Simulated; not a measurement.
## Data sheet: NbAs (DFT)

NbAs:
Space group P-6m2 (No. 187); a = 3.4045 Å, b = 3.4045 Å, c = 3.4407 Å, α = 90.00°, β = 90.00°, γ = 120.00°

```
atom  site  symmetry       x       y       z
----  ----  --------  ------  ------  ------
Nb      1a      -6m2  0.0000  0.0000  0.0000
As      1f      -6m2  0.6667  0.3333  0.5000
```

Space group P-6m2 (No. 187); conventional cell a = 3.404 Å, b = 3.404 Å, c = 3.441 Å, α = 90.00°, β = 90.00°, γ = 120.00°.

Method: plane-wave PAW HSE06. Geometry: relaxed at this level of theory. Other levels are named where they apply.

Cell and energy:

| Item | Result |
|---|---|
| Volume per atom | 17.27 Å³ |
| Density | 8.07 g/cm³ |

Electronic structure:

| Item | Result |
|---|---|
| Electronic character | metallic (no gap) |

Mechanics:

| Property | Result |
|---|---|
| Bulk modulus (Birch–Murnaghan fit) | 173 GPa |
| Pressure derivative B′ | 4.2 |

Charges:

| Property | Value |
|---|---|
| Bader charges | Nb +1.10, As -1.10 e |

The cell is a constructed one: a structure type filled with these elements; neither database checked (COD, Materials Project) lists it. COD files the formula under space group No. 109, so this cell is another polymorph or a model. Its standing as an ambient phase is unchecked. Symmetry was held in the HSE06 relaxation; whether a distortion lowers the energy is not shown. The run is not spin-polarised. The hybrid run found no gap, on a coarse k-mesh. Scalar-relativistic: spin–orbit coupling is off unless named, which matters more the heavier the elements.

Potentials: the later of the program's two PAW sets.
